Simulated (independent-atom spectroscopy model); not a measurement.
**CsTiCl₃: photoelectron survey**

Material: CsTiCl₃, density 3.394 g/cm³ (from a DFT-relaxed cell). Simulated without chemical shifts from Dirac-Slater cross sections, dipole angular factors and TPP-2M paths; analyser transmission is flat. The TPP-2M gap parameter is set to 0, which shortens the paths if the solid is an insulator. At this photon energy non-dipole terms are ignored and TPP-2M is extrapolated. Listed are full shells bound by more than 14 eV, with kinetic energy above 150 eV and area above 1 % of the strongest (a doublet is listed only if both partners pass the cuts on binding and kinetic energy, and then whole if its stronger partner passes 1 %); Auger lines and the 2s levels of N, O and F are left out, and shallow levels are bands in real solids.

Conditions: photon energy 9251.7 eV, 45° between source and analyser.

```tsv
binding energy (eV)	assignment	relative intensity
77.5	Cs 4d5/2	1.7
79.8	Cs 4d3/2	1.3
161.3	Cs 4p3/2	6.1
172.4	Cs 4p1/2	3.6
200.0	Cl 2p3/2	1.5
202.0	Cl 2p1/2	0.77
232.3	Cs 4s	4.5
270.0	Cl 2s	7.6
453.8	Ti 2p3/2	2.2
460.2	Ti 2p1/2	1.2
560.9	Ti 2s	6.5
726.6	Cs 3d5/2	9.2
740.5	Cs 3d3/2	6.7
1003.0	Cs 3p3/2	28.0
1071.0	Cs 3p1/2	16.4
1211.0	Cs 3s	18.0
2822.0	Cl 1s	83.6
4966.0	Ti 1s	50.6
5012.0	Cs 2p3/2	100.0
5359.0	Cs 2p1/2	55.8
5714.0	Cs 2s	42.1
```
